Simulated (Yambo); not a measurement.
Yambo run on PbS (space group R3m, No. 160). The wavefunctions are PBE (stringent potentials; pw.x of Quantum ESPRESSO, ONCV potentials, scalar-relativistic) ones on a 4×4×4 mesh (14 occupied bands); a = b = c = 4.1722 Å, α = β = γ = 59.97°.

Yambo input:

```
rim_cut
gw0
dyson
el_el_corr
HF_and_locXC
ppa
em1d
RandQpts= 1000000
RandGvec= 1 Ry
EXXRLvcs= 88 Ry
VXCRLvcs= 352 Ry
Chimod= "HARTREE"
% BndsRnXp
 5 | 233 |
%
NGsBlkXp= 15 Ry
% LongDrXp
 1.0 | 1.0 | 1.0 |
%
PPAPntXp= 27.2114 eV
% GbndRnge
 1 | 233 |
%
GTermKind= "none"
DysSolver= "n"
ExtendOut
% QPkrange
 3 | 3 | 14 | 15 |
%
```

k points by index: 3 = L.

Resulting energies as the program prints them:

```
#    K-point    Band    Eo [eV]    E [eV]    E-Eo [eV]    Vxc [eV]    Vnlxc [eV]    Sc|Eo [eV]    Sc|E [eV]    dSc/dw|Eo [eV]    Re(Z)    Im(Z)
#
    3    14    0.000000    -0.480500    -0.480500    -13.93419    -15.08976    0.543705    0.675065    -7.438143    0.785330    -0.001353
    3    15    0.323702    0.101512    -0.222189    -10.11559    -6.860722    -3.530076    -3.477059    -6.495674    0.807288    -0.001298
```
(The two width columns are left out.) Convergence of these settings isn't established.

Spin-orbit coupling is not included.

Geometry relaxed with PBEsol.

This is not the ordinary phase of the substance; no match was found in the copy of COD used, and its stability was not checked.
